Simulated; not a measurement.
**Question.** Name crystals whose computed values (the unnamed program at the PBEsol level (PAW)) fall in these windows: ε∞ 5.6 to 7.0; gap (eV) 0.51 to 0.65.

**Answer.** 

```
crystal                                       ε∞  gap (eV)
------------------------------------------  ----  --------
RbHoS2, R-3m (Ho on 3b, S on 6c, Rb on 3a)  6.14      0.55
```
Others may fit too.

Caveat: open 4f shells can settle in a state that is not the lowest. Spin orders computed, not proven ground states: RbHoS2, R-3m (Ho on 3b, S on 6c, Rb on 3a) ferromagnetic. Standing as an ambient phase not checked: RbHoS2, R-3m (Ho on 3b, S on 6c, Rb on 3a). The cell was relaxed under the symmetry of its start. No Hubbard U is applied. Spin–orbit coupling is left out wherever it is not named.

Potentials: the later of the program's two PAW sets.
